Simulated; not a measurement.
## Data sheet: Si (DFT)

Si:
```yaml
crystal:
  lattice:
    - [2.69608, 0.00000, 0.00000]
    - [-1.34804, 2.33488, 0.00000]
    - [0.00000, 0.00000, 4.43023]
  atoms:
    - { symbol: Si, position: [0.33333, 0.66667, 0.75000] }
    - { symbol: Si, position: [0.66667, 0.33333, 0.25000] }
```

Space group P6_3/mmc (No. 194), hcp (Mg type); conventional cell a = b = 2.6961 Å, c = 4.4302 Å, α = β = 90.00°, γ = 120.00°.

Method: the unnamed program at the PBEsol level (PAW). Structure relaxed to zero pressure with the same functional. Other levels are named where they apply.

**Cell and energy**

```
Item                  Value
---------------  ----------
Volume per atom    13.94 Å³
Density          3.34 g/cm³
```

**Electronic structure**

```
Quantity                                                                     Value
------------------------------------  --------------------------------------------
Electronic character                                             metallic (no gap)
Density of states at the Fermi level  0.37 states/eV per atom (mean over ±0.08 eV)
```

**Mechanics**

```
Property                                                                                         Value
--------------------------------------------  --------------------------------------------------------
Bulk modulus (Birch–Murnaghan fit)                                                            95.7 GPa
Pressure derivative B′                                                                             4.6
Elastic constants (relaxed ions, GPa)         C11 = 108, C12 = 87.0, C13 = 86.9, C33 = 127, C44 = 29.5
Mechanical stability                                            stable (all eigenvalues of C positive)
Hill bulk and shear moduli                                                           95.8 and 17.7 GPa
Young's modulus                                                                               50.0 GPa
Poisson's ratio                                                                                   0.41
Debye temperature from the elastic constants                                                     323 K
```

The start of the workflow was typed in or built on a structure type; the Crystallography Open Database copy checked does not list it. It is not the phase usual at ambient conditions (space group No. 227). Symmetry was held in the PBEsol relaxation; its stability against distortions is not shown here. As this level gives no gap, shear constants depend on the k-mesh and smearing (Fermi–Dirac, 0.1 eV here). On the denser mesh and wider smearing of the elastic run this cell carries a stress of 1.3 GPa.

Potentials: the earlier of the program's two PAW sets. The files were generated under PBE; for other functionals the program regenerates the frozen cores, and for LDA and PBEsol the local potential too.
